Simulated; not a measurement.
**CsNbNiO₂F₄ — field gradients at the nuclei**

The cell is a computed structure from the Materials Project (it need not be an observed phase), atoms as given.

```cif
data_structure
_symmetry_space_group_name_H-M 'P 1'
_symmetry_Int_Tables_number 1
_cell_length_a 7.4299
_cell_length_b 7.4299
_cell_length_c 7.3831
_cell_angle_alpha 119.491
_cell_angle_beta 119.491
_cell_angle_gamma 90.881
_cell_volume 290.39
loop_
_atom_site_label
_atom_site_type_symbol
_atom_site_fract_x
_atom_site_fract_y
_atom_site_fract_z
_atom_site_occupancy
Cs1 Cs 0.62600 0.37400 0.50000 1
Cs2 Cs 0.36390 0.63610 0.00000 1
Nb3 Nb 0.48385 0.00059 0.75931 1
Nb4 Nb 0.99941 0.51615 0.24069 1
Ni5 Ni 0.99892 0.00002 0.74832 1
Ni6 Ni 0.99998 0.00108 0.25168 1
O7 O 0.93474 0.69260 0.13364 1
O8 O 0.30740 0.06526 0.86636 1
O9 O 0.70737 0.29263 0.00000 1
O10 O 0.31587 0.68413 0.50000 1
F11 F 0.93021 0.67042 0.50210 1
F12 F 0.92746 0.07254 0.50000 1
F13 F 0.67374 0.92149 0.99987 1
F14 F 0.32958 0.06979 0.49790 1
F15 F 0.07928 0.32136 0.39230 1
F16 F 0.67864 0.92072 0.60770 1
F17 F 0.06515 0.93485 0.00000 1
F18 F 0.07851 0.32626 0.00013 1
```

Sites (sets of like atoms) are named by element and the number of their first atom in this list.

Level of theory: DFT, PBE+U (U = 5.0 eV on Ni d), plane waves and PAW, scalar-relativistic, collinear spin, 420 eV cutoff, Γ-centred 4×4×5 k-points, Fermi–Dirac smearing 0.02 eV. Start moments as typed (μB): 0 0 0 0 2 -2 0 0 0 0 0 0 0 0 0 0 0 0 by atom.

Conventions: |V_zz| ≥ |V_yy| ≥ |V_xx|, η = (V_xx − V_yy)/V_zz, C_Q = eQV_zz/h. ν_Q = 3|C_Q|/[2I(2I − 1)].

¹³³Cs: I = 7/2, Q = -3.430 mb; 93Nb: I = 9/2, Q = -320.0 mb; 61Ni: I = 3/2, Q = 162.0 mb; ¹⁷O: I = 5/2, Q = -25.58 mb. Nuclear quadrupole moments: year-2017 set (Pyykkö).

(1) What field gradients does the calculation give at each kind of site?

## Answers

(1) 

| site | atoms (order as listed) | first shell | C_Q (MHz) | η | ν_Q (MHz) |
| --- | --- | --- | --- | --- | --- |
| Cs1 | 1 | 13 F at 3.12–3.81 Å, 5 O at 3.28–3.79 Å | -0.194 | 0.04 | 0.014 |
| Cs2 | 2 | 11 F at 3.11–3.90 Å, 7 O at 3.64–3.82 Å | -0.169 | 0.39 | 0.012 |
| Nb | 3, 4 | 3 O at 1.80–1.97 Å, 3 F at 2.02–2.16 Å | -108 | 0.58 | 4.49 |
| Ni | 5, 6 | 1 O at 1.96 Å, 5 F at 1.98–2.06 Å | 21.2 | 0.10 | 10.6 |
| O7 | 7, 8 | 1 Nb at 1.80 Å, 1 Ni at 1.96 Å, angle 143°; also 1 Cs at 3.33 Å | 1.57 | 0.81 | 0.236 |
| O9 | 9 | 2 Nb at 1.95 Å, angle 159° | -0.701 | 0.36 | 0.105 |
| O10 | 10 | 2 Nb at 1.97 Å, angle 133°; also 1 Cs at 3.28 Å | -0.813 | 0.82 | 0.122 |

F has no stable isotope with a ground-state quadrupole moment in the table, so these sites are left out.

The largest force is 1.1 eV/Å, so the atoms aren't at the calculated equilibrium and relaxing them would move these values. Without spin–orbit coupling (the program notes it for Cs and Nb) the gradients can shift by some per cent, and by up to a factor of two, as the program warns. With these PAW files V_zz is typically within 2 to 3 % of all-electron values, but misses above 10 % occur on Ni. The magnetic order is the one that the run reached from its start moments, not necessarily the measured one.

The run behind this (18 atoms in its input) took 6.4 min of wall time on 2 threads of Arm Neoverse V2, with a peak memory of 2.3 GiB. The command was `dft run input.yaml --threads 2 --pin off --max-ram 5120MiB --backend cpu --events-out ev --progress --plain --runs-dir out`. The host was shared with other jobs. The program was a development build.
